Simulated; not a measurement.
FePt (L1₀ or tetragonal B2), relaxed with r²SCAN (plane waves, PAW): a = 2.730 Å, b = 2.730 Å, c = 3.730 Å, α = 90.00°, β = 90.00°, γ = 90.00°.

| Property | Value |
|---|---|
| ΔH_f (eV/atom) | -0.34 |
| B₀ by P(V) fit (GPa) | 217 |
| spin order, net moment (μB/atom) | ferromagnetic; net 1.77 |

The same phase is relaxed and computed with PBEsol in the same code. What are the cell and these values now?

a = 2.6883 Å, b = 2.6883 Å, c = 3.7129 Å, α = 90.00°, β = 90.00°, γ = 90.00°.

- ΔH_f (eV/atom): -0.20
- B₀ by P(V) fit (GPa): 233
- spin order, net moment (μB/atom): ferromagnetic; net 1.61

Spin orders computed, not proven ground states: FePt, L1₀ or tetragonal B2 with r²SCAN ferromagnetic; FePt, L1₀ or tetragonal B2 with PBEsol ferromagnetic. All cells were relaxed under the symmetry of their starts (and spin orders); stability against distortions was not tested throughout. Spin–orbit coupling is left out wherever it is not named.

Potentials: the earlier of the program's two PAW sets. The files were generated under PBE; for other functionals the program regenerates the frozen cores, and for LDA and PBEsol the local potential too.

The program is a plane-wave DFT code.

Formation energies count from the lowest solids of the elements computed at the same level, not from gases.
